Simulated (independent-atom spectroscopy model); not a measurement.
Calculated from tabulated bound coherent scattering lengths (real part) and cross sections, with absorption scaled as 1/v; nuclear scattering only. The tabulated length and coherent cross section of Ho come from different measurements.

Task: Work out the neutron scattering length density of Ho₅MgMo₂O₁₂ (density 7.79 g/cm³).

Result: With a formula mass of 1233 g/mol there are N = 0.003805 formula units per Å³; 1 fm = 10⁻⁵ Å.

```
element  atoms  b (fm)  atoms × b
     Ho      5   8.440      42.20
     Mg      1   5.375       5.38
     Mo      2   6.715      13.43
      O     12   5.805      69.66
```

The sum is 130.66 fm, so ρ = NΣb = 4.97 × 10⁻⁶ Å⁻², and total reflection ends at q = 4√(πρ) = 0.0158 Å⁻¹.
